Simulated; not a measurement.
Mg₂Si (antifluorite type, space group Fm-3m)

```
CELL_PARAMETERS angstrom
      0.00000     3.16984     3.16984
      3.16984     0.00000     3.16984
      3.16984     3.16984     0.00000
ATOMIC_POSITIONS crystal
  Si 0.00000 0.00000 0.00000
  Mg 0.25000 0.25000 0.25000
  Mg 0.75000 0.75000 0.75000
```

In this cell atom 1 (Si, nearest neighbour Mg at 2.745 Å; its periodic images, 4.5 Å or more away, move with it) is moved by s towards the nearest neighbour, unit vector (-0.577, -0.577, -0.577); all other atoms and the cell stay fixed.

All values below come from r2SCAN (plane waves to 500 eV, PAW, scalar-relativistic). k mesh 7×7×7 (Γ-centred), Fermi-Dirac smearing 0.05 eV. E stands for the smeared free energy. Stress and pressure are positive under compression. F∥ is the force on the atom along that direction. Mg2Si was relaxed with its symmetry unable to fall. The PAW data are the program's earlier set. The zero of ΔE is the undisplaced structure.

| s (Å) | F∥ (eV/Å) | ΔE (meV/cell) | P (GPa) |
|---|---|---|---|
| -0.270 | 1.619 | 205.4 | 1.48 |
| -0.216 | 1.239 | 128.5 | 0.94 |
| -0.162 | 0.897 | … | … |
| -0.108 | 0.583 | 31.1 | 0.23 |
| -0.054 | 0.287 | 7.7 | 0.06 |
| 0.000 | 0.000 | 0.0 | 0.00 |
| 0.054 | -0.287 | 7.7 | 0.06 |
| 0.108 | -0.583 | 31.1 | 0.23 |
| 0.162 | -0.897 | … | … |
| 0.216 | -1.239 | 128.5 | 0.94 |
| 0.270 | -1.619 | 205.4 | 1.48 |

Q: Fill in the missing entries.

A: 
- -0.162, ΔE (meV/cell): 71.0
- -0.162, P (GPa): 0.53
- 0.162, ΔE (meV/cell): 71.0
- 0.162, P (GPa): 0.53

(A displaced cell: forces are minus the slopes of the energy, force constants its curvatures, and phonons follow from these.)
